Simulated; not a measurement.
Is this Be₂RuS₄ stable against decomposition?

All numbers below come from an electronic-structure code, DFT PBE, scalar-relativistic, plane waves, PAW. All cells share a 420 eV cutoff and Γ-centred k meshes spaced about 0.3 Å⁻¹ or finer (0.25 for metals, 2π included). No spin polarisation.

The zero of energy is the elements' standard structures at the same level; no fitted shifts are applied.

All energies are static (0 K, no zero-point motion). Weakly bound directions are ill-defined at this level, which has no dispersion term (Be2RuS4 R-3m). The reference form of S is held partly by dispersion forces, which this level lacks.

The competitors are the elements and 6 reference phases of this chemical system (from databases or known types: Be17Ru3, Be2Ru, Be3Ru, BeRu3, BeS, RuS2), relaxed at the same level; other known phases may be missing.

The candidate was reached from: Na4HgP2 type (R-3m).

```yaml
crystal:
  lattice:
    - [1.73640, 1.00251, 12.99519]
    - [-1.73640, 1.00251, 12.99519]
    - [0.00000, -2.00502, 12.99519]
  atoms:
    - { symbol: Be, position: [0.14625, 0.14625, 0.14625] }
    - { symbol: Be, position: [0.85375, 0.85375, 0.85375] }
    - { symbol: Ru, position: [0.00000, 0.00000, 0.00000] }
    - { symbol: S, position: [0.79740, 0.79740, 0.79740] }
    - { symbol: S, position: [0.63416, 0.63416, 0.63416] }
    - { symbol: S, position: [0.20260, 0.20260, 0.20260] }
    - { symbol: S, position: [0.36584, 0.36584, 0.36584] }
```

Task: Into what would it decompose?

Result: Its formation energy is -0.617 eV/atom. The lowest competing mixture at this composition is this:

```json
{"phase": "BeS", "space group": "F-43m (No. 216)", "source": "COD", "share of atoms": "0.5714", "ΔE_f (eV/atom)": "-1.070"}
{"phase": "RuS2", "space group": "Pa-3 (No. 205)", "source": "Materials Project", "share of atoms": "0.4286", "ΔE_f (eV/atom)": "-0.564"}
```

The mixture lies at -0.853 eV/atom, and the candidate lies 0.24 eV/atom above it. The candidate matches no cell in the subsets of the Crystallography Open Database and the Materials Project at hand. The margin is far too high for a likely synthesis.
